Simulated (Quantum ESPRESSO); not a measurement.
Field gradients of N₂ from the PAW reconstruction of the field gradient on a scalar-relativistic PBE ground state (a modified build of Quantum ESPRESSO, JTH datasets), 25 Ha, k-mesh 4×4×4 through Γ:

```yaml
crystal:
  lattice:
    - [5.50491, 0.00000, 0.00000]
    - [0.00000, 5.50491, 0.00000]
    - [0.00000, 0.00000, 5.67173]
  atoms:
    - { symbol: N, position: [0.05589, 0.05434, 0.06087] }
    - { symbol: N, position: [0.94411, 0.94566, 0.93913] }
    - { symbol: N, position: [0.44411, 0.94566, 0.56087] }
    - { symbol: N, position: [0.55589, 0.05434, 0.43913] }
    - { symbol: N, position: [0.55589, 0.44566, 0.93913] }
    - { symbol: N, position: [0.44411, 0.55434, 0.06087] }
    - { symbol: N, position: [0.94411, 0.55434, 0.43913] }
    - { symbol: N, position: [0.05589, 0.44566, 0.56087] }
```
The cell was made here from a computed Materials Project entry: strained by +2 % along the cube axis and by -1 % across it, atoms relaxed (PBE without dispersion, pw.x of Quantum ESPRESSO, symmetry kept). The parent is N2 in Pa-3; whether this form has been observed was not checked. Stability against distortions was not tested.

Vzz is the sum of three terms, each taken along its main axis: the smooth valence density, the ions (nucleus and frozen core) with the augmentation charges of all other spheres, and the all-electron minus smooth density in the atom's own sphere. The split hangs on the datasets.  Cores are frozen. Against all-electron runs on small test molecules, this scheme's |Vzz| missed by under 1 % on N.

| site | smooth valence density | ions and other spheres | own sphere | Vzz (a.u.) |
|---|---|---|---|---|
| N (atoms 1, 2, 3, 4, 5, 6, …) | -1.499 | 1.062 | ___ | ___ |

**Question.** Fill in the missing entries.

**Answer.** 
- N (atoms 1, 2, 3, 4, 5, 6, …), own sphere: -0.765
- N (atoms 1, 2, 3, 4, 5, 6, …), Vzz (a.u.): -1.202
